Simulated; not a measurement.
Clean, relaxed (100) surface of AlRu, space group Pm-3m (No. 221) (top face towards +c; atoms held fixed, by place in the list: 1, 2, 3):

```
CELL_PARAMETERS angstrom
2.97641 0.00000 0.00000
0.00000 2.97641 0.00000
0.00000 0.00000 25.92922
ATOMIC_POSITIONS crystal
Ru 0.50000 0.50000 0.32782
Al 0.00000 0.00000 0.38521
Ru 0.50000 0.50000 0.44261
Al 0.00000 0.00000 0.49910
Ru 0.50000 0.50000 0.55597
Al 0.00000 0.00000 0.61289
Ru 0.50000 0.50000 0.66690
```

Theory: DFT PBEsol, scalar-relativistic, plane waves, PAW. Settings: cutoff 420 eV, Γ-centred mesh 10×10×1 on the computed 7-atom cell, Gaussian smearing of 0.10 eV; no spin polarisation. A dipole correction removes the field between periodic images along c.

E_ads counts from the clean slab and the free adsorbate (spin-polarised where it has unpaired electrons); negative means bound. With the adsorbate the cell is lengthened along c to keep the vacuum.

Problem. OH is put at the hollow (over Al) at (0.00, 0.00) site, one adsorbate per 8.9 Å². What structure does it relax to?

Solution. E_ads = -4.38 eV. Contacts: O–Ru 2.06 Å. Bonds within the adsorbate: O–H 0.99 Å.

```yaml
crystal:
  lattice:
    - [2.97641, 0.00000, 0.00000]
    - [0.00000, 2.97641, 0.00000]
    - [0.00000, 0.00000, 28.80922]
  atoms:
    - { symbol: Ru, position: [0.50000, 0.50000, 0.29504] }
    - { symbol: Al, position: [0.00000, 0.00000, 0.34670] }
    - { symbol: Ru, position: [0.50000, 0.50000, 0.39836] }
    - { symbol: Al, position: [0.00031, 0.00003, 0.44969] }
    - { symbol: Ru, position: [0.50021, 0.50005, 0.50085] }
    - { symbol: Al, position: [0.00007, 0.00007, 0.55097] }
    - { symbol: Ru, position: [0.49476, 0.50010, 0.60340] }
    - { symbol: O, position: [0.47749, 0.00012, 0.65303] }
    - { symbol: H, position: [0.17073, 0.00017, 0.66596] }
```

Each end is the local minimum or symmetric point that its start leads to.

Spin polarisation was left out, and a magnetic state may lie lower.

Wall times, where recorded: PBEsol cell relaxation (2 atoms), 27 s on one thread; PBEsol relaxation (5 runs, 2 to 9 atoms), 40 s to 4.2 min each on 1 to 2 threads. They ran on various AMD EPYC and Intel Xeon processors (where recorded). Launch command of the longest: `dft run input.yaml --threads 2 --pin off --max-ram 5120MiB --backend cpu --events-out ev --progress --plain --runs-dir out`. This isn't a like-for-like benchmark. Some hosts were shared, and the program was a development build.
